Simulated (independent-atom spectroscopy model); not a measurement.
X-ray reflectivity of ZrN / Nb₂O₅ / CeO₂ / ZnSe / GaN

Simulated: specular X-ray reflectivity by Parratt recursion with Névot-Croce roughness and Henke factors; no beam divergence or background; θ is the grazing angle of incidence, not 2θ. Photon energy 8047.8 eV; layers from the top.

```
layer  density (g/cm³)  thickness (nm)  roughness of its top (nm)
  ZrN             6.63            8.85                       0.57
Nb₂O₅             4.14            4.53                       0.56
 CeO₂             6.75            2.85                       0.89
 ZnSe             4.66            56.1                       0.95
  GaN             6.15       substrate                       0.77
```

(θ (°), log₁₀ R): (0.060, -0.01), (0.070, -0.01), (0.080, -0.01), (0.090, -0.01), (0.100, -0.01), (0.110, -0.01), (0.120, -0.02), (0.130, -0.02), (0.140, -0.02), (0.150, -0.02), (0.160, -0.02), (0.170, -0.02), (0.180, -0.03), (0.190, -0.03), (0.200, -0.03), (0.210, -0.03), (0.220, -0.04), (0.230, -0.04), (0.240, -0.04), (0.250, -0.05), (0.260, -0.05), (0.270, -0.06), (0.280, -0.07), (0.290, -0.10), (0.300, -0.12), (0.310, -0.21), (0.320, -0.15), (0.330, -0.30), (0.340, -0.32), (0.350, -0.32), (0.360, -0.54), (0.370, -0.66), (0.380, -0.60), (0.390, -0.69), (0.400, -0.92), (0.410, -0.98), (0.420, -0.88), (0.430, -0.90), (0.440, -1.05), (0.450, -1.15), (0.460, -1.07), (0.470, -1.02), (0.480, -1.08), (0.490, -1.23), (0.500, -1.33), (0.510, -1.31), (0.520, -1.28), (0.530, -1.37), (0.540, -1.56), (0.550, -1.79), (0.560, -1.88), (0.570, -1.87), (0.580, -1.97), (0.590, -2.26), (0.600, -2.88), (0.610, -3.57), (0.620, -3.12), (0.630, -3.16), (0.640, -3.61), (0.650, -3.02)

The reflectivity stays below one half from 0.34° on. Away from its ends the grid shows 7 minima deeper than 0.02 in log₁₀ R, and log₁₀ R is -3.0 at 0.65°.
